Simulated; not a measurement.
Cr2OSeTe:
```
CELL_PARAMETERS angstrom
      3.92647     0.00000     0.00000
      0.00000     3.92647     0.00000
      0.00000     0.00000    33.00000
ATOMIC_POSITIONS crystal
  O  0.00000 0.00000 0.49120
  Cr 0.50000 0.00000 0.49592
  Cr 0.00000 0.50000 0.49592
  Te 0.50000 0.50000 0.55419
  Se 0.50000 0.50000 0.44581
```
The run is spin-polarised.
Free-standing layer in the xy plane with vacuum along z and no interaction between images.

Relaxed with PBE.

Q: All from the unnamed program at the PBE level (PAW), unless another level is named. Give the net moment.

A: 0.00 μB per atom.

Q: What about the magnetic order?

A: antiferromagnetic.

Space group P4mm (V2Se2O-type). The layer was typed in or built on a layer type; whether it exists free-standing was not checked. Symmetry was held in the PBE relaxation, as lowered by the spin order; whether a distortion lowers the energy is not shown. Spin order of the final state: antiferromagnetic, chosen from 5 collinear starts compared on coarse meshes (ties went to the first, and starts can fall back to one state), not a proven ground state. No Hubbard U is applied. Spin–orbit coupling is left out wherever it is not named.

Potentials: the later of the program's two PAW sets.
